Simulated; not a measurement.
Cu₃N (ReO3 type, space group Pm-3m)

```
CELL_PARAMETERS angstrom
      3.78716     0.00000     0.00000
      0.00000     3.78716     0.00000
      0.00000     0.00000     3.78716
ATOMIC_POSITIONS crystal
  N  0.00000 0.00000 0.00000
  Cu 0.50000 0.00000 0.00000
  Cu 0.00000 0.00000 0.50000
  Cu 0.00000 0.50000 0.00000
```

The volume is varied about the relaxed value V₀ at fixed cell shape. Symmetry pins the atoms to their sites.

Computed with r2SCAN (plane waves to 500 eV, PAW, scalar-relativistic). k mesh 9×9×9 (Γ-centred), Fermi-Dirac smearing 0.05 eV. The energy includes the smearing's −TS. Compression counts positive. Cu3N is run without spin polarisation. Cu3N was relaxed with its symmetry unable to fall. The zero of ΔE is the relaxed starting cell.

```csv
V (Å³/atom),ΔE (meV/atom)
12.765,22.1
12.900,15.0
13.036,9.4
13.172,5.2
13.308,2.3
13.444,0.6
13.579,0.0
13.715,0.5
13.851,2.1
13.987,withheld
14.123,8.1
14.258,12.4
14.394,17.6
```

**Question.** Fit a third-order Birch-Murnaghan form (E₀, V₀, B₀, B₀′ free) to the given rows and predict ΔE at V = 13.987.

**Answer.** Least squares on the 12 given rows: ΔE = E₀ + (9V₀B₀/16)·y²·[2 + (B₀′ − 4)y], y = (V₀/V)^(2/3) − 1, with V₀ = 13.580 Å³/atom, B₀ = 128.7 GPa (160.2 GPa = 1 eV/Å³; the term in eV is multiplied by 1000), B₀′ = 4.66, E₀ = 0.00 meV/atom; root-mean-square residual 0.03 meV/atom. At 13.987 the fit gives 4.6 meV/atom; the calculation gives 4.6 meV/atom, the same to the digits shown. For the pressure the fit gives -3.55 GPa against the computed -3.55 GPa.

(Under strain, the slope of the energy per volume gives the stress and its curvature an elastic modulus.)
